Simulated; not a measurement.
The relaxed structure here is a generated cell of Co: the first start was made by a random draw of sites in a space group, and the end was not matched to a known phase here, so it may be hypothetical. Known forms of Co include space group No. 194.

The end point of a relaxation of Co. Space group I4/mmm (No. 139). These are PBE (plane waves to 420 eV, PAW, scalar-relativistic) values and carry that method's errors.

```xyz
1
Lattice="-1.4434 1.4434 1.3317 1.4434 -1.4434 1.3317 1.4434 1.4434 -1.3317" Properties=species:S:1:pos:R:3 pbc="T T T"
Co     0.0000     0.0000     0.0000
```

```json
{
  "volume_per_atom": "11.10 Å³",
  "band_gap": "no gap (metallic)",
  "Density of states at the Fermi level": "about 1.3 states/eV/atom (0.05 eV Fermi–Dirac broadening, 23×23×23 k-mesh)",
  "magnetic_moment": "net 1.75 μB/atom, ferromagnetic",
  "shortest_distances": "Co–Co 2.44 Å",
  "k-mesh": "23×23×23"
}
```

Spin state reached: ferromagnetic (net 1.75 μB/atom), from parallel starting moments; other spin orders were not run from this start.

The run could not lose the symmetry of its start, so the end can be a saddle point.
